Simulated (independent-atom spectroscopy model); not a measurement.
## X-ray reflectivity of Ru / Al / Si

Calculated: specular X-ray reflectivity by Parratt recursion with Névot-Croce roughness and Henke factors; no beam divergence or background; θ is the grazing angle of incidence, not 2θ. Photon energy 17479.3 eV; layers from the top.

```
layer  density (g/cm³)  thickness (nm)  roughness of its top (nm)
   Ru            12.23            13.1                        0.6
   Al             2.36              15                       0.41
   Si             2.33       substrate                       0.97
```

(θ (°), log₁₀ R): (0.070, -0.01), (0.090, -0.01), (0.110, -0.01), (0.130, -0.01), (0.150, -0.02), (0.170, -0.03), (0.190, -0.05), (0.210, -0.12), (0.230, -0.32), (0.250, -1.05), (0.270, -2.13), (0.290, -1.27), (0.310, -1.19), (0.330, -1.39), (0.350, -1.86), (0.370, -3.01), (0.390, -2.75), (0.410, -2.16), (0.430, -2.02), (0.450, -2.10), (0.470, -2.36), (0.490, -2.92), (0.510, -4.80), (0.530, -3.34), (0.550, -2.85), (0.570, -2.72), (0.590, -2.77), (0.610, -3.00), (0.630, -3.47), (0.650, -4.66), (0.670, -4.19), (0.690, -3.56), (0.710, -3.36), (0.730, -3.36), (0.750, -3.51), (0.770, -3.85), (0.790, -4.54), (0.810, -5.11), (0.830, -4.31), (0.850, -4.00)

The reflectivity stays below one half from 0.23° on. Away from its ends the grid shows 5 minima deeper than 0.02 in log₁₀ R, and log₁₀ R is -4.0 at 0.85°. Above the critical angle this step would barely resolve the fastest fringes.
